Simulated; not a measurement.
Total density of states per atom from plane-wave PAW PBE, in 0.25 eV bins, energy from the Fermi level:

```
E (eV) | states/eV/atom
    -7.85 |  0.00
    -7.60 |  0.00
    -7.35 |  0.00
    -7.10 | # 0.07
    -6.85 | #### 0.22
    -6.60 | ####### 0.35
    -6.35 | ############# 0.67
    -6.10 | ############## 0.72
    -5.85 | ####### 0.38
    -5.60 | ################### 0.99
    -5.35 | ########### 0.59
    -5.10 | ########## 0.54
    -4.85 | ############################## 1.58
    -4.60 | ############ 0.65
    -4.35 | ############ 0.62
    -4.10 | ############### 0.78
    -3.85 | ############### 0.78
    -3.60 | ######### 0.48
    -3.35 | ####### 0.36
    -3.10 | ############### 0.78
    -2.85 | ########### 0.57
    -2.60 | ##################### 1.10
    -2.35 | ############### 0.79
    -2.10 | ########## 0.52
    -1.85 | ################ 0.86
    -1.60 | ######### 0.49
    -1.35 | ###### 0.32
    -1.10 | ############ 0.64
    -0.85 | ######## 0.40
    -0.60 | ######## 0.44
    -0.35 | ######## 0.40
    -0.10 | ########## 0.55
     0.15 | ############## 0.75
     0.40 | ############# 0.68
     0.65 | ############ 0.62
     0.90 | ################ 0.83
     1.15 | ############## 0.76
     1.40 | ################ 0.83
     1.65 | #################### 1.03
     1.90 | ######## 0.42
     2.15 | ############ 0.65
     2.40 | ################## 0.97
     2.65 | ######### 0.48
     2.90 | ################# 0.92
     3.15 | ################## 0.95
     3.40 | ################# 0.91
     3.65 | ########### 0.60
```

### Question
Which of these materials gives this?
A. V2NTe2, M2XT2 MXene (fcc sites)-type layer
B. Mo2CTe2, M2XT2 MXene (hcp sites)-type layer
C. W2CCl2, M2XT2 MXene (hcp sites)-type layer
D. Hf2CH2O2, M2XT2 MXene (fcc sites)-type layer

### Answer
B, Mo2CTe2, M2XT2 MXene (hcp sites)-type layer

Space group P-3m1 (M2XT2 MXene (hcp sites)-type). The layer was typed in or built on a layer type; whether it exists free-standing was not checked. The cell was relaxed with PBE under the symmetry of its start; its stability against distortions is not shown here. The run is not spin-polarised. Scalar-relativistic: spin–orbit coupling is off unless named, which matters more the heavier the elements.

Potentials: the later of the program's two PAW sets.
